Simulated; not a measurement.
Question: Name crystals whose computed values (LDA (plane waves, PAW)) fall in these windows: G_Hill (GPa) 210 to 290; B₀ by P(V) fit (GPa) 370 to 480.

Answer: 

```json
[
 {"crystal": "Ir, fcc (Cu type)", "G_Hill (GPa)": "251", "B₀ by P(V) fit (GPa)": "405"},
 {"crystal": "MoN, NiAs type", "G_Hill (GPa)": "256", "B₀ by P(V) fit (GPa)": "397"},
 {"crystal": "Os, hcp (Mg type)", "G_Hill (GPa)": "289", "B₀ by P(V) fit (GPa)": "448"},
 {"crystal": "TaN, P-6m2 (Ta on 1b, N on 1e)", "G_Hill (GPa)": "265", "B₀ by P(V) fit (GPa)": "380"}
]
```
Others may fit too.

Not the usual ambient phase: TaN, P-6m2 (Ta on 1b, N on 1e). Standing as an ambient phase not checked: MoN, NiAs type. All cells were relaxed under the symmetry of their starts (and spin orders); stability against distortions was not tested throughout. Named crystals with no word on spin ran without spin polarisation. Spin–orbit coupling is left out wherever it is not named.

Potentials: the earlier of the program's two PAW sets. The files were generated under PBE; for other functionals the program regenerates the frozen cores, and for LDA and PBEsol the local potential too.
